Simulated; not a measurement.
A run. Input:

Input:
```yaml
crystal:
  lattice:
    - [4.3000807868, 0.0, 0.0]
    - [0.0, 4.3000807868, 0.0]
    - [0.0, 0.0, 9.88849883]
  atoms:
    - { symbol: La, position: [0.0, 0.5, 0.2562134022] }
    - { symbol: La, position: [0.5, 0.0, 0.7437865978] }
    - { symbol: Si, position: [0.0, 0.0, 0.5] }
    - { symbol: Si, position: [0.5, 0.5, 0.5] }
    - { symbol: Si, position: [0.0, 0.5, 0.8711189225] }
    - { symbol: Si, position: [0.5, 0.0, 0.1288810775] }
    - { symbol: Pt, position: [0.0, 0.0, 0.0] }
    - { symbol: Pt, position: [0.5, 0.5, 0.0] }
    - { symbol: Pt, position: [0.0, 0.5, 0.6199869406] }
    - { symbol: Pt, position: [0.5, 0.0, 0.3800130594] }
kpoints:
  mp_grid: { grid: [10, 10, 4] }
hamiltonian:
  xc: r2scan
  pseudopotentials: { kind: paw }
scf:
  occupations: { method: gaussian, width: 0.05 }
relax:
  f_tol: 0.01
  max_steps: 60
  cell: { stress_tol: 0.015 }
output: { eigenvalues: true }
```

Output (shortened):

```
Pseudopotential: La, paw, valence charge 11
Pseudopotential: Si, paw, valence charge 4
Pseudopotential: Pt, paw, valence charge 18
Functional definition: r2SCAN
Crystal: 10 atoms, lattice volume = 182.845 Å³
Basis set: ecut = 500 eV, 4645 PW (Γ), exchange–correlation on 128×128×300 points (64 copies of the dense FFT grid, shifted against one another)
Bands: 66, of which v1, the nominal top of the filled ones, is band 55 counted from 1 (54 counted from 0)
Symmetry: 16 space group operations
Space group: P4/nmm (ITA 129), of the structure as read, at distance tolerance 5.7e-5 Å
k-points: 63 of 400
SCF iter   1: F=—  HF=-65244.596065 eV  |F-HF|=—  |Δ(HF+E_count)|=         —  Δρ=1.57e-2  dr2=9.20e-1  dr2_τ=1.61e-1  ethr=1.77e-3  ⟨swp⟩=7.1  Hψ=16708  notcnv=0  defer=44
preconditioner: auto → Kerker (q_TF=auto, 2.507 Å⁻¹)
SCF iter   2: F=—  HF=-65244.657223 eV  |F-HF|=—  |Δ(HF+E_count)|=   6.12e-2  Δρ=5.33e-3  dr2=7.21e-2  dr2_τ=2.76e-2  ethr=8.36e-4  ⟨swp⟩=3.3  Hψ=6899  notcnv=0  defer=340
SCF iter   3: F=—  HF=-65244.659143 eV  |F-HF|=—  |Δ(HF+E_count)|=   1.92e-3  Δρ=2.98e-3  dr2=2.12e-2  dr2_τ=7.91e-4  ethr=6.56e-5  ⟨swp⟩=3.0  Hψ=6824  notcnv=0  defer=340
SCF iter   4: F=—  HF=-65244.658526 eV  |F-HF|=—  |Δ(HF+E_count)|=   6.17e-4  Δρ=1.05e-3  dr2=4.17e-3  dr2_τ=7.99e-4  ethr=1.93e-5  ⟨swp⟩=3.0  Hψ=6692  notcnv=0  defer=340
SCF iter   5: F=—  HF=-65244.658323 eV  |F-HF|=—  |Δ(HF+E_count)|=   2.02e-4  Δρ=3.37e-4  dr2=2.05e-4  dr2_τ=1.08e-5  ethr=3.79e-6  ⟨swp⟩=2.1  Hψ=5446  notcnv=0  defer=340
SCF iter   6: F=—  HF=-65244.658389 eV  |F-HF|=—  |Δ(HF+E_count)|=   6.53e-5  Δρ=7.11e-5  dr2=1.18e-5  dr2_τ=6.41e-7  ethr=1.87e-7  ⟨swp⟩=2.0  Hψ=6268  notcnv=0  defer=340
SCF iter   7: F=—  HF=-65244.658452 eV  |F-HF|=—  |Δ(HF+E_count)|=   6.33e-5  Δρ=1.81e-5  dr2=8.67e-7  dr2_τ=7.18e-8  ethr=1.07e-8  ⟨swp⟩=2.0  Hψ=6508  notcnv=0  defer=340
SCF iter   8: F=-65244.658452 eV  HF=-65244.658452 eV  |F-HF|=7.23e-9  |Δ(HF+E_count)|=   7.54e-8  Δρ=4.15e-6  dr2=2.97e-8  dr2_τ=9.67e-10  ethr=9.09e-11  ⟨swp⟩=13.6  Hψ=22915  notcnv=0
SCF 1 converged in 8 iterations: F = -65244.658452 eV  dr2 = 2.97e-8
relax step   1: F+E_penalty+E_count = -65244.65845199 eV  Δ(F+E_penalty+E_count) = +0.000e0 eV  max|allowed force component| = 8.081e-3 eV/Å  Δτ_max = 0.0000 Å  P = -0.016 GPa  Ω = 182.845 Å³  (8 SCF iters, dr2 threshold 1.00e-7 eV, accepted)
Crystal: 10 atoms, lattice volume = 182.866 Å³
Basis set: ecut = 500 eV, 4627 PW (Γ), exchange–correlation on 128×128×300 points (64 copies of the dense FFT grid, shifted against one another)
iter 1 solved again at ethr=8.86e-7 eV; its pass at ethr=3.10e-3 eV (dr2=9.74e-4 eV) is discarded
SCF iter   1: F=—  HF=-65244.657576 eV  |F-HF|=—  |Δ(HF+E_count)|=         —  Δρ=4.13e-4  dr2=8.99e-4  dr2_τ=2.03e-3  ethr=8.86e-7  ⟨swp⟩=2.1  Hψ=17735  notcnv=0
preconditioner: auto → Kerker (q_TF=auto, 2.507 Å⁻¹)
SCF iter   2: F=—  HF=-65244.658681 eV  |F-HF|=—  |Δ(HF+E_count)|=   1.11e-3  Δρ=1.90e-4  dr2=1.07e-4  dr2_τ=1.60e-5  ethr=8.17e-7  ⟨swp⟩=2.2  Hψ=5929  notcnv=0
SCF iter   3: F=—  HF=-65244.658668 eV  |F-HF|=—  |Δ(HF+E_count)|=   1.24e-5  Δρ=8.78e-5  dr2=4.04e-5  dr2_τ=1.67e-6  ethr=9.70e-8  ⟨swp⟩=1.5  Hψ=4377  notcnv=0
SCF iter   4: F=—  HF=-65244.658711 eV  |F-HF|=—  |Δ(HF+E_count)|=   4.27e-5  Δρ=2.85e-5  dr2=1.76e-6  dr2_τ=4.68e-8  ethr=3.67e-8  ⟨swp⟩=2.4  Hψ=6183  notcnv=0
SCF iter   5: F=—  HF=-65244.658711 eV  |F-HF|=—  |Δ(HF+E_count)|=   9.47e-8  Δρ=1.44e-5  dr2=9.03e-7  dr2_τ=9.28e-8  ethr=1.60e-9  ⟨swp⟩=2.0  Hψ=6823  notcnv=0
SCF iter   6: F=-65244.658711 eV  HF=-65244.658711 eV  |F-HF|=3.62e-9  |Δ(HF+E_count)|=   5.84e-8  Δρ=3.54e-6  dr2=2.07e-8  dr2_τ=2.36e-9  ethr=6.78e-11  ⟨swp⟩=9.0  Hψ=22697  notcnv=0
SCF 2 converged in 6 iterations: F = -65244.658711 eV  dr2 = 2.07e-8
relax step   2: F+E_penalty+E_count = -65244.65871106 eV  Δ(F+E_penalty+E_count) = -2.591e-4 eV  max|allowed force component| = 1.335e-2 eV/Å  Δτ_max = 0.0018 Å  P = -0.002 GPa  Ω = 182.866 Å³  energy of the carried Pulay correction = -9.467e-6 eV  (6 SCF …
Crystal: 10 atoms, lattice volume = 182.860 Å³
iter 1 solved again at ethr=2.08e-6 eV; its pass at ethr=3.10e-3 eV (dr2=2.28e-3 eV) is discarded
SCF iter   1: F=—  HF=-65244.658643 eV  |F-HF|=—  |Δ(HF+E_count)|=         —  Δρ=3.05e-4  dr2=2.24e-3  dr2_τ=1.49e-4  ethr=2.08e-6  ⟨swp⟩=1.5  Hψ=13955  notcnv=0
preconditioner: auto → Kerker (q_TF=auto, 2.507 Å⁻¹)
SCF iter   2: F=—  HF=-65244.658759 eV  |F-HF|=—  |Δ(HF+E_count)|=   1.16e-4  Δρ=1.69e-4  dr2=6.25e-4  dr2_τ=9.71e-6  ethr=2.04e-6  ⟨swp⟩=1.0  Hψ=4158  notcnv=0
SCF iter   3: F=—  HF=-65244.658724 eV  |F-HF|=—  |Δ(HF+E_count)|=   3.42e-5  Δρ=8.97e-5  dr2=1.86e-4  dr2_τ=8.49e-6  ethr=5.68e-7  ⟨swp⟩=1.1  Hψ=4163  notcnv=0
SCF iter   4: F=—  HF=-65244.658697 eV  |F-HF|=—  |Δ(HF+E_count)|=   2.72e-5  Δρ=3.60e-5  dr2=4.00e-6  dr2_τ=7.53e-8  ethr=1.69e-7  ⟨swp⟩=1.8  Hψ=4309  notcnv=0
SCF iter   5: F=—  HF=-65244.658743 eV  |F-HF|=—  |Δ(HF+E_count)|=   4.62e-5  Δρ=1.25e-5  dr2=4.14e-7  dr2_τ=7.38e-8  ethr=3.63e-9  ⟨swp⟩=2.0  Hψ=6491  notcnv=0
SCF iter   6: F=—  HF=-65244.658743 eV  |F-HF|=—  |Δ(HF+E_count)|=   3.85e-8  Δρ=3.52e-6  dr2=3.19e-8  dr2_τ=2.26e-9  ethr=3.76e-10  ⟨swp⟩=2.0  Hψ=6271  notcnv=0
SCF iter   7: F=-65244.658743 eV  HF=-65244.658743 eV  |F-HF|=8.59e-10  |Δ(HF+E_count)|=   4.80e-9  Δρ=9.65e-7  dr2=2.05e-9  dr2_τ=4.63e-10  ethr=1.01e-11  ⟨swp⟩=10.1  Hψ=21118  notcnv=0
SCF 3 converged in 7 iterations: F = -65244.658743 eV  dr2 = 2.05e-9
relax step   3: F+E_penalty+E_count = -65244.65874342 eV  Δ(F+E_penalty+E_count) = -3.236e-5 eV  max|allowed force component| = 5.935e-3 eV/Å  Δτ_max = 0.0029 Å  P = +0.006 GPa  Ω = 182.860 Å³  energy of the carried Pulay correction = -9.143e-6 eV  (7 SCF …
Crystal: 10 atoms, lattice volume = 182.860 Å³
Basis set: ecut = 500 eV, 4627 PW (Γ), exchange–correlation on 128×128×288 points (64 copies of the dense FFT grid, shifted against one another)
iter 1 solved again at ethr=6.63e-7 eV; its pass at ethr=3.10e-3 eV (dr2=7.30e-4 eV) is discarded
SCF iter   1: F=—  HF=-65244.658466 eV  |F-HF|=—  |Δ(HF+E_count)|=         —  Δρ=4.65e-6  dr2=7.75e-9  dr2_τ=4.16e-8  ethr=6.63e-7  ⟨swp⟩=3.0  Hψ=26416  notcnv=0
preconditioner: auto → Kerker (q_TF=auto, 2.507 Å⁻¹)
SCF iter   2: F=—  HF=-65244.658757 eV  |F-HF|=—  |Δ(HF+E_count)|=   2.92e-4  Δρ=2.30e-6  dr2=1.94e-9  dr2_τ=1.95e-9  ethr=7.05e-12  ⟨swp⟩=4.0  Hψ=12745  notcnv=0
SCF iter   3: F=—  HF=-65244.658757 eV  |F-HF|=—  |Δ(HF+E_count)|=   7.68e-9  Δρ=9.14e-7  dr2=3.71e-10  dr2_τ=2.64e-10  ethr=1.76e-12  ⟨swp⟩=2.8  Hψ=7023  notcnv=0
SCF iter   4: F=—  HF=-65244.658757 eV  |F-HF|=—  |Δ(HF+E_count)|=   1.40e-9  Δρ=1.57e-7  dr2=1.38e-10  dr2_τ=1.16e-11  ethr=1.00e-12  ⟨swp⟩=2.6  Hψ=6645  notcnv=0
SCF iter   5: F=—  HF=-65244.658757 eV  |F-HF|=—  |Δ(HF+E_count)|=    0.00e0  Δρ=6.25e-8  dr2=1.58e-11  dr2_τ=7.23e-13  ethr=1.00e-12  ⟨swp⟩=1.0  Hψ=4158  notcnv=0
SCF iter   6: F=-65244.658757 eV  HF=-65244.658757 eV  |F-HF|=2.18e-11  |Δ(HF+E_count)|=  7.28e-12  Δρ=2.26e-8  dr2=1.91e-12  dr2_τ=1.73e-13  ethr=1.00e-12  ⟨swp⟩=7.4  Hψ=19540  notcnv=0
SCF 4 converged in 6 iterations: F = -65244.658757 eV  dr2 = 1.91e-12
relax step   4: F+E_penalty+E_count = -65244.65875711 eV  Δ(F+E_penalty+E_count) = -1.368e-5 eV  max|allowed force component| = 5.937e-3 eV/Å  Δτ_max = 0.0000 Å  P = +0.006 GPa  Ω = 182.860 Å³  stress off target by 1.30e-2 GPa  SCF on the basis re-selected at …
basis re-selected at this cell: Δ(F+E_penalty+E_count) = -1.368e-5 eV, ΔP =  0.000 GPa vs the last step
the relaxation is at rest under the 16 symmetry operations that the run kept from its start: a minimum is not shown …
SCF converged after 6 iterations
Stability not checked: this state was not tested for a lower state beside it, because too few of the mixer's solves of this state at the end of the SCF gave a …
Free energy (F): -65244.658757 eV
Harris-Foulkes:  -65244.658757 eV  (|F-HF|=2.18e-11)
Internal energy: -65244.649468 eV  (E = F + TS)
E sigma→0 (E₀):  -65244.654112 eV
Entropy (-TS):   -0.009289 eV (-0.929 meV/atom)
Fermi energy:    15.477342 eV
--- Per-component energies (eV) ---
  E_band       = -1035.144903
  E_kinetic    = 3111.072770
  E_local      = -9970.825029  (includes V_loc(G=0)·N_el)
  E_nonlocal   = 1081.646684
  E_hartree    = 3922.826356
  E_xc         = -1482.206516
  E_vxc        = -1889.851769  (∫ρ·V_xc dr)
  E_paw        = -50870.868899  (= ΣΔE_a)
  E_vpaw       = -1326.287132  (= ΣTr[D̂ρ^β])
  E_aug_tail   = 0.000614  (compensation charges beyond the density's cutoff)
  E_vtau       = 113.446245  (kinetic-family band-sum trace: ∫τ·v_τ [+ j·A + Jᵃ·Aᵃ] dr)
  E_ewald      = -11035.200763
  E_core_change = -1.094685  (= ΣΔE_core)
  E_smearing   = -0.009289  (= −TS)
  E_closure    =  0.000000  (closes the sum)
  Σ components = -65244.658757   (vs F -65244.658757, Δ=0.00e0)
  [band-id]    e_kinetic+e_local+e_nonlocal+2·e_hartree+e_vxc+e_vpaw+e_augmentation_tail+e_vtau = -1035.144904   (vs E_band -1035.144903, Δ=-1.36e-6)
--- Forces (eV/Å), atoms counted from 1 ---
  atom   1  La     0.00000000     0.00000000    -0.00593733
  atom   2  La     0.00000000     0.00000000     0.00593733
  atom   3  Si     0.00000000     0.00000000     0.00000000
  atom   4  Si     0.00000000     0.00000000     0.00000000
  atom   5  Si     0.00000000     0.00000000     0.00469638
  atom   6  Si     0.00000000     0.00000000    -0.00469638
  atom   7  Pt     0.00000000     0.00000000     0.00000000
  atom   8  Pt     0.00000000     0.00000000     0.00000000
  atom   9  Pt     0.00000000     0.00000000     0.00066266
  atom  10  Pt     0.00000000     0.00000000    -0.00066266
  max |Σ_I F_I| component: 9.71e-17 eV/Å
--- Stress (GPa, compression-positive) ---
        0.002586       0.000000       0.000000
        0.000000       0.002586       0.000000
        0.000000       0.000000       0.012981
  P = ⅓ Tr σ = 0.0061 GPa (0.061 kbar)
--- Band table (eV; the first three rows and the last of 63) ---
  k-point 0: bands = ["-85.7398", "-85.7397", "-85.3804", "-85.3740", "-39.3537", "-39.3537", "-39.3506", "-39.3506", "-39.3465", "-39.3424", "-39.0707", "-39.0707", "-38.9828", "-38.9812", "-38.9812", "-38.9643", "-17.9524", "-17.9489", "-1.6456", "-1.4621", …
  k-point 1: bands = ["-85.7398", "-85.7397", "-85.3804", "-85.3740", "-39.3537", "-39.3537", "-39.3506", "-39.3506", "-39.3465", "-39.3424", "-39.0707", "-39.0707", "-38.9828", "-38.9812", "-38.9812", "-38.9643", "-17.9519", "-17.9494", "-1.6226", "-1.4889", …
  k-point 2: bands = ["-85.7398", "-85.7397", "-85.3804", "-85.3740", "-39.3537", "-39.3537", "-39.3506", "-39.3506", "-39.3465", "-39.3424", "-39.0707", "-39.0707", "-38.9828", "-38.9812", "-38.9812", "-38.9643", "-17.9506", "-17.9506", "-1.5809", "-1.5343", …
  k-point 62: bands = ["-85.7397", "-85.7397", "-85.3772", "-85.3772", "-39.3555", "-39.3555", "-39.3512", "-39.3512", "-39.3441", "-39.3441", "-39.0812", "-39.0812", "-38.9733", "-38.9733", "-38.9728", "-38.9728", "-17.9212", "-17.9212", "-1.4687", …
--- Relaxed structure (3 steps of the walk, 3 accepted, 1 SCFs on fresh bases) ---
  F+E_penalty+E_count = -65244.65875711 eV   max|allowed force component| = 5.937e-3 eV/Å   (the final SCF, on the basis selected at the relaxed cell)
  cell:  # Å, volume = 182.8604 Å³
    - [4.305118617138685, 0.0, 0.0]
    - [0.0, 4.305118617138685, 0.0]
    - [0.0, 0.0, 9.866190485052137]
  atoms:
    - { symbol: La, position: [0.0, 0.5, 0.2563811695501072] }
    - { symbol: La, position: [0.5, 0.0, 0.7436188304498927] }
    - { symbol: Si, position: [0.0, 0.0, 0.5] }
    - { symbol: Si, position: [0.5, 0.5, 0.5] }
    - { symbol: Si, position: [0.0, 0.5, 0.8713199687273013] }
    - { symbol: Si, position: [0.5, 0.0, 0.12868003127269878] }
    - { symbol: Pt, position: [0.0, 0.0, 0.0] }
    - { symbol: Pt, position: [0.5, 0.5, 0.0] }
    - { symbol: Pt, position: [0.0, 0.5, 0.619829592210268] }
    - { symbol: Pt, position: [0.5, 0.0, 0.38017040778973205] }
```

Cost: about 4 core-minutes (a rough figure) on shared cores.

The workflow started from a Materials Project entry (that database holds measured and hypothetical structures alike); the Crystallography Open Database copy checked does not list it. COD files the formula under space group No. 139. Whether it is the stable phase at ambient conditions was not checked. Symmetry was held in the r²SCAN relaxation; its stability against distortions is not shown here. The run is not spin-polarised. Scalar-relativistic: spin–orbit coupling is off unless named, which matters more the heavier the elements.

Potentials: the later of the program's two PAW sets.

The program is a plane-wave DFT code.
